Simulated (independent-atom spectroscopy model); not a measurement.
Calculated for a thin film: kinematic factor at the mean atomic weight, Rutherford cross section in the laboratory frame with L'Ecuyer screening, area = atoms × cross section. Energy loss, isotope splitting and nuclear resonances are left out, resolution is ideal, and atoms about as light as the ion give no peak. Conditions: 1 MeV ⁴He ions, scattering angle 170°.

**Question.** Which composition gives this spectrum?

```
energy (keV)  relative intensity
         820               100.0
         840                43.5
```

In this model the signal per atom, relative to the largest, is 0.766 for the peak at 820, 1.00 for the peak at 840.

A. ZrBr₂
B. ZrBr
C. Zr₂Br
D. ZrBr₃

**Answer.** D. Assignments: 820 Br, 840 Zr. Intensity over signal per atom gives Br 100.0/0.766 ≈ 130, Zr 43.5/1.00 ≈ 43, in the ratio 3 : 1.
